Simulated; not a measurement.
Crystals of one structure type (CsCl type), relaxed and computed with plane-wave PAW PBEsol.

```json
[
 {"crystal": "SiGe", "a (Å)": "3.197", "ΔH_f (eV/atom)": "0.41", "highest Γ mode, no LO–TO term (cm⁻¹)": "147", "B₀ by P(V) fit (GPa)": "85.1", "spin order and moments (μB)": "not spin-polarised"},
 {"crystal": "NiGe", "a (Å)": "2.929", "ΔH_f (eV/atom)": "-0.12", "highest Γ mode, no LO–TO term (cm⁻¹)": "149", "B₀ by P(V) fit (GPa)": "154", "spin order and moments (μB)": "moments vanished"},
 {"crystal": "SnGe", "a (Å)": "?", "ΔH_f (eV/atom)": "?", "highest Γ mode, no LO–TO term (cm⁻¹)": "?", "B₀ by P(V) fit (GPa)": "?", "spin order and moments (μB)": "not spin-polarised"},
 {"crystal": "GePt", "a (Å)": "3.142", "ΔH_f (eV/atom)": "-0.16", "highest Γ mode, no LO–TO term (cm⁻¹)": "89", "B₀ by P(V) fit (GPa)": "171", "spin order and moments (μB)": "not spin-polarised"}
]
```

Fill in the missing entries.


- SnGe, a (Å): 3.532
- SnGe, ΔH_f (eV/atom): 0.17
- SnGe, highest Γ mode, no LO–TO term (cm⁻¹): 99
- SnGe, B₀ by P(V) fit (GPa): 65.7

Constructed cells (a structure type filled with these elements, in neither database checked): SiGe, CsCl type; NiGe, CsCl type; SnGe, CsCl type; GePt, CsCl type. Began spin-polarised and lost the moments: NiGe, CsCl type. Unstable at this level: SiGe, CsCl type; SnGe, CsCl type. All cells were relaxed under the symmetry of their starts (and spin orders); stability against distortions was not tested throughout. Rows with no word on spin ran without spin polarisation. Spin–orbit coupling is left out wherever it is not named.

Potentials: the earlier of the program's two PAW sets. The files were generated under PBE; for other functionals the program regenerates the frozen cores, and for LDA and PBEsol the local potential too.

Formation energies count from the lowest solids of the elements computed at the same level, not from gases.
